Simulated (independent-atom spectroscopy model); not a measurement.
**Ion backscattering of Ca₇ZrN₆**

Material: Ca₇ZrN₆, density 3.07 g/cm³ (from a DFT-relaxed cell). Calculated for a thin film: kinematic factor at the mean atomic weight, Rutherford cross section in the laboratory frame with L'Ecuyer screening, area = atoms × cross section. Energy loss, isotope splitting and nuclear resonances are left out, resolution is ideal, and atoms about as light as the ion give no peak.

Conditions: 2 MeV ⁷Li ions, scattering angle 120°.

```csv
energy (keV),assignment,relative intensity,kinematic factor,cross section (b/sr)
376,N,7.8,0.1879,0.181
1176,Ca,100.0,0.5878,1.99
1587,Zr,58.4,0.7935,8.15
```

Question: How do the shares of the listed intensity compare with the atomic fractions?

Answer: Ca: 60.2 % of the intensity, 50.0 % of the atoms; Zr: 35.2 % of the intensity, 7.1 % of the atoms; N: 4.7 % of the intensity, 42.9 % of the atoms. The Rutherford cross section grows roughly as Z².
